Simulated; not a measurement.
Phonons of a relaxed structure of V by density-functional perturbation theory (low response-accuracy setting, no LO–TO term) at Γ and zone-boundary points with q components 0 or ½ of the primitive reciprocal vectors. Computed with PBE (plane waves to 420 eV, PAW, scalar-relativistic). Γ-centred k-mesh 22×22×22, Fermi–Dirac smearing 0.05 eV. The values are rounded to 5 cm⁻¹; in metals and narrow-gap cells they move by 10 % and more with mesh and smearing.

```
CELL_PARAMETERS angstrom
     -1.49873     1.49873     1.49873
      1.49873    -1.49873     1.49873
      1.49873     1.49873    -1.49873
ATOMIC_POSITIONS crystal
  V  0.00000 0.00000 0.00000
```

Space group Im-3m (No. 229), bcc (W type).

**Question.** Are there soft modes? Where, and how strong?

**Answer.** No instability shows at these points (nothing beyond 15i cm⁻¹, the threshold used here). Other wavevectors were not sampled, so this does not prove stability.

**Question.** Give the phonon wavenumbers.

**Answer.** 
| q | wavenumbers (cm⁻¹; i marks imaginary) |
|---|---|
| Γ | 0 (×3) |
| N (½, 0, 0) | 175, 190, 230 |
| H (½, ½, ½) | 255 (×3) |

No spin polarisation in the result.
